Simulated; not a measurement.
In r²SCAN (plane waves, PAW), ScPt3 in the Cu3Au type structure (Pm-3m) relaxes to a = 3.977 Å. Pt has 12 nearest neighbours from 2.81 Å (cuboctahedral). Its formation energy from the elements is -109 kJ/mol of atoms, with no fitted shifts.

Electronic character: metallic (no gap).

The workflow started from a Materials Project entry (that database holds measured and hypothetical structures alike); the Crystallography Open Database files this formula in space group No. 221, but the cells were not matched. Its standing as an ambient phase is unchecked. Symmetry was held in the r²SCAN relaxation; whether a distortion lowers the energy is not shown. The run is not spin-polarised. The references are the lowest solids computed at this level, not always the standard phases. Spin–orbit coupling is left out wherever it is not named.

Potentials: the later of the program's two PAW sets.
